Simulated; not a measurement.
Values for one crystal, relaxed and computed with PBE in a plane-wave PAW code; other levels are named.

| Item | Result |
|---|---|
| Volume per atom | 9.72 Å³ |
| Band gap | 0.41 eV (indirect) |
| Pressure derivative B′ | 4.6 |
| Smallest direct gap on the standard path | 2.38 eV |
| Electron effective mass | 0.17, 0.17, 0.45 mₑ (principal values) |
| Valence-band maximum | on the K–Γ line, 53 % of the way from K |
| Conduction-band minimum | at X (3 equivalent valleys) |

**Question.** Pick the material that matches.
A. AlN, rock salt
B. GaN, rock salt
C. MgS, rock salt
D. LiH, rock salt

**Answer.** B, GaN, rock salt

Space group Fm-3m (rock salt). This is a known high-pressure phase of the composition, computed here at zero pressure and temperature. The cell was relaxed with PBE under the symmetry of its start; its stability against distortions is not shown here. Scalar-relativistic: spin–orbit coupling is off unless named, which matters more the heavier the elements.

Potentials: the later of the program's two PAW sets.
